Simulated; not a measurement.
The relaxed structure here is a generated cell of AlRu: the first start was made by placing the elements on the sites of a structure type, and the end was not matched to a known phase here, so it may be hypothetical.

One stationary structure of AlRu. Calculation: PBEsol (plane waves to 420 eV, PAW, scalar-relativistic).

```xyz
8
Lattice="5.2491 0.0000 0.0000 0.0000 4.6708 0.0000 0.0000 0.0000 4.4576" Properties=species:S:1:pos:R:3 pbc="T T T"
Ru     1.8991     0.3297     1.1144
Ru     1.8991     2.0057     3.3432
Ru     3.3500     2.6651     1.1144
Ru     3.3500     4.3411     3.3432
Al     4.5216     0.3205     1.1144
Al     4.5216     2.0149     3.3432
Al     0.7275     2.6559     1.1144
Al     0.7275     4.3503     3.3432
```

**Question.** Find the space group and the Wyckoff positions (tolerance 0.01 Å).

**Answer.** Space group Pbcm (No. 57); a = 5.2491 Å, b = 4.6708 Å, c = 4.4576 Å, α = β = γ = 90.00°

```
atom  site  symmetry       x       y       z
----  ----  --------  ------  ------  ------
Ru      4d       ..m  0.3618  0.0706  0.2500
Al      4d       ..m  0.1386  0.5686  0.2500
```

**Question.** Give the shortest distances between elements (the closest pairs, up to four, under 3.6 Å).

**Answer.** Al–Ru 2.60 Å; Al–Al 2.74 Å; Ru–Ru 2.74 Å.

```yaml
volume_per_atom: 13.66 Å³
band_gap: zero (metallic)
Density of states at the Fermi level: about 0.90 states/eV/atom (0.05 eV Fermi–Dirac broadening, 9×10×11 k-mesh)
```

No spin polarisation in the result.

The run could not lose the symmetry of its start; a randomly shaken copy of 8 atoms returns to this structure.
